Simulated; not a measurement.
ZnSe:
```xyz
2
Lattice="4.0494 0.0000 0.0000 -2.0247 3.5069 0.0000 0.0000 0.0000 26.0000" Properties=species:S:1:pos:R:3 pbc="T T F"
Zn     0.0000     2.3379    13.0000
Se     2.0247     1.1690    13.0000
```
The layer is periodic in x and y and isolated along z.

Relaxed with r²SCAN+D4. Special points in fractions of this cell's reciprocal vectors: Γ (0.000, 0.000, 0.000); M (0.500, 0.000, 0.000); K (0.333, 0.333, 0.000).

Question: List the band energies nearest the valence-band maximum at these points for r²SCAN+D4 in a plane-wave PAW code.

Answer: In eV from the valence-band maximum; about four levels below (degenerate sets whole) and the lowest one above, none deeper than 8.9 eV; … stands for higher levels left out; points with the same levels are listed once.

| k | below | above |
|---|---|---|
| Γ | -5.94 -1.53 0.00 0.00 | 2.48 … |
| M | -5.88 -4.34 -1.50 -0.23 | 4.08 … |
| K | -5.73 -4.12 -2.98 -0.03 | 4.96 … |

Space group P-6m2 (flat honeycomb). The layer was typed in or built on a layer type; whether it exists free-standing was not checked. It is flat by the symmetry kept. The cell was relaxed with r²SCAN+D4 under the symmetry of its start; whether a distortion lowers the energy is not shown. Spin–orbit coupling is left out wherever it is not named.

Potentials: the later of the program's two PAW sets.
